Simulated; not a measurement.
Formation energy of AcSe, relaxed from a CuPt-type start to space group Fm-3m (read at 0.02 Å)

The computed numbers are results of r²SCAN, scalar-relativistic (no spin polarisation) in a plane-wave PAW code at 600 eV, Γ-centred 10×10×10 mesh, 0.05 eV Gaussian smearing; PAW files: the program's generated set soft_2.

This is a trial structure made by placing the elements on a prototype's sites, so it needn't be the stable form.

Symmetry: R-3m, No. 166, trigonal system. The conventional cell has a = 4.470 Å, b = 4.470 Å, c = 10.924 Å, α = 90.00°, β = 90.00°, γ = 120.00°. Around Ac (site symmetry -3m) lie 6 Se at 3.16 Å. Se (site symmetry -3m) is surrounded by 6 Ac at 3.16 Å. (Shells end 15 % past the nearest neighbour.)

The elements were computed in their standard states with the same datasets, cutoff and functional (metals past bismuth relaxed, though not below 94.5 % of their measured volumes, the rest of the way estimated from pressure and bulk modulus). Total energies depend on the potentials used, so only differences within one code and one set of settings carry meaning.

Energy of the relaxed cell (2 atoms, smearing extrapolated to zero): -21525.129 eV. Elements, in eV/atom: Ac -16042.717, Se -5478.127.

What is the formation energy?

[-21525.129 − (1 × -16042.717 + 1 × -5478.127)] / 2 = -2.14 eV/atom, or -207 kJ per mole of atoms.

The value is for 0 K, without zero-point energy. Uncorrected semilocal values for oxides, chalcogenides and halides often miss by tenths of an eV an atom. A negative value shows stability against the elements alone, not against other compounds or structures.

With 37 valence electrons in the calculation's cell and no magnetic order, the bands, two electrons each, can't all be full or empty: band theory demands a metal. A formal count (Ac³⁺, Se²⁻) leaves 1 electron a formula unit beyond the anions' closed shells. It goes into the bands above the anion p states, which fits the metal found.

Spin–orbit coupling, which matters for such heavy elements, is left out. Spin polarisation wasn't tried.

Wall times with 2 atoms in the input, where recorded: r2SCAN fixed-volume relaxation (5 runs), 42 to 52 s each; r2SCAN single point, 71 s. They ran on 2 threads (processor not recorded). Each time covers all that its run computed. The program was a development build.
